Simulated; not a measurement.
An input:

Input:
```yaml
crystal:
  lattice:
    - [2.8695605515, 0.0, 0.0]
    - [-1.4347802757, 2.4851123353, 0.0]
    - [0.0, 0.0, 9.3561494148]
  atoms:
    - { symbol: Ag, position: [0.0, 0.0, 0.0] }
    - { symbol: Ag, position: [0.0, 0.0, 0.5] }
    - { symbol: Ag, position: [0.3333333333, 0.6666666667, 0.25] }
    - { symbol: Ag, position: [0.6666666667, 0.3333333333, 0.75] }
kpoints:
  mp_grid: { grid: [16, 16, 5] }
  band_path:
    path:
      - [[0.0, 0.0, 0.0], [0.5, 0.0, 0.0], [0.3333333333, 0.3333333333, 0.0], [0.0, 0.0, 0.0], [0.0, 0.0, 0.5], [0.5, 0.0, 0.5], [0.3333333333, 0.3333333333, 0.5], [0.0, 0.0, 0.5]]  # Γ-M-K-Γ-A-L-H-A
      - [[0.5, 0.0, 0.5], [0.5, 0.0, 0.0]]  # L-M
      - [[0.3333333333, 0.3333333333, 0.5], [0.3333333333, 0.3333333333, 0.0]]  # H-K
    npoints: 12
basis: { xc_grid: 2 }
hamiltonian:
  xc: pbesol
  pseudopotentials: { paw: { folder: ./paw }, kind: paw }
scf:
  n_extra_bands: 8
  convergence: { dr2_threshold: 0.0000000001 }
  occupations: { method: gaussian, width: 0.1 }
checkpoint: { write: metal.run }
output:
  forces: true
  stress: true
  eigenvalues: true
  cutoff_correction: 700 eV
  dos:
    e_range: [-15.0, 12.0]
    de: 0.05
    nscf_kmesh: { grid: [25, 25, 7] }
    projected: { site_lists: { cell: [Ag] } }
```

Problem. How many symmetry operations and irreducible k-points will the run report?

Solution. 24 operations, 90 of 1280 k-points.

Problem. With a cutoff of 420 eV, how many plane waves at Γ?

Solution. 1315.

It took around 50 core-seconds (rough) on shared server cores.

Space group P6_3/mmc (dhcp (α-La type)). The workflow started from a Materials Project entry (that database holds measured and hypothetical structures alike); the Crystallography Open Database files this formula in space group No. 194, but the cells were not matched. It is not the phase usual at ambient conditions (space group No. 225). The cell was relaxed with PBEsol under the symmetry of its start; whether a distortion lowers the energy is not shown. The run is not spin-polarised.

Potentials: the earlier of the program's two PAW sets. The files were generated under PBE; for other functionals the program regenerates the frozen cores, and for LDA and PBEsol the local potential too.

The program is a plane-wave DFT code.
